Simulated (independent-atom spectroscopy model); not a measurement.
Calculated for a thin film: kinematic factor at the mean atomic weight, Rutherford cross section in the laboratory frame with L'Ecuyer screening, area = atoms × cross section. Energy loss, isotope splitting and nuclear resonances are left out, resolution is ideal, and atoms about as light as the ion give no peak. Conditions: 2.3 MeV ⁴He ions, scattering angle 160°.

Q: Which composition gives this spectrum?

```csv
energy (keV),relative intensity
1857,52.9
1972,100.0
2074,99.1
```

In this model the signal per atom, relative to the largest, is 0.267 for the peak at 1857, 0.505 for the peak at 1972, 1.00 for the peak at 2074.

A. SmGeRu
B. SmGe₂Ru₂
C. Sm₂GeRu₃
D. Sm₂Ge₂Ru

A: B. Assignments: 1857 Ge, 1972 Ru, 2074 Sm. Intensity over signal per atom gives Ge 52.9/0.267 ≈ 200, Ru 100.0/0.505 ≈ 200, Sm 99.1/1.00 ≈ 99, in the ratio 2 : 2 : 1.
